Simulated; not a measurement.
## TlB6H6: B-11 NMR of the central transition

Cell: a Materials Project structure (computed, not necessarily an observed phase).

```cif
data_TlB6H6
_symmetry_space_group_name_H-M 'Fm-3'
_symmetry_Int_Tables_number 202
_cell_length_a 10.6628
_cell_length_b 10.6628
_cell_length_c 10.6628
_cell_angle_alpha 90.000
_cell_angle_beta 90.000
_cell_angle_gamma 90.000
loop_
_atom_site_label
_atom_site_type_symbol
_atom_site_symmetry_multiplicity
_atom_site_Wyckoff_symbol
_atom_site_fract_x
_atom_site_fract_y
_atom_site_fract_z
Tl Tl 8 c 0.2500 0.7500 0.2500
B B 48 h 0.8649 0.5000 0.4172
H H 48 h 0.2320 0.5000 0.3601
```

One atom of each set is listed; the run and its k-mesh use a cell of 26 atoms with edges of 7.54, 7.54, 7.54 Å.

Level of theory: DFT, r2SCAN, plane waves and PAW, scalar-relativistic, 500 eV cutoff, Γ-centred 5×5×5 k-points, Fermi–Dirac smearing 0.05 eV.

B-11 has I = 3/2 and Q = 40.59 mb (Pyykkö 2018); at 7.05 T its Larmor frequency is ν₀ = 96.3 MHz. Only the quadrupole interaction is simulated: positions count from each site's isotropic chemical shift, and J coupling is left out, as are shift anisotropy and dipolar coupling, which fast spinning averages.

(1) Give C_Q, η, the quadrupolar product P_Q = |C_Q|(1 + η²/3)^½, the second-order isotropic shift and the breadth of the pattern (fast magic-angle spinning) for each B site.

Results:

(1) 

| site | first shell | C_Q (MHz) | η | P_Q (MHz) | δ_QIS (ppm) | breadth (kHz) |
| --- | --- | --- | --- | --- | --- | --- |
| B | 1 H at 1.20 Å, 5 B at 1.77–1.78 Å | -0.724 | 0.12 | 0.726 | -1.42 | 0.303 |

δ_QIS = −(ν_Q²/30ν₀²)[I(I+1) − 3/4](1 + η²/3) × 10⁶ ppm with ν_Q = 3|C_Q|/[2I(2I−1)]; it falls as 1/B₀² in ppm, and the breadth as 1/B₀ in kHz.

At B V_zz points along its shortest bond, to H (within 3°).

A run of the calculation behind this (26 atoms in its input) took 22 s of wall time on one thread of Intel Xeon 6975P-C (Granite Rapids), with a peak memory of 1.6 GiB. The command was `dft run input.yaml --threads 1 --pin off --max-ram 2560MiB --backend cpu --events-out ev --progress --plain --runs-dir out`. The host was shared, so the time is rough. The program was a development build.
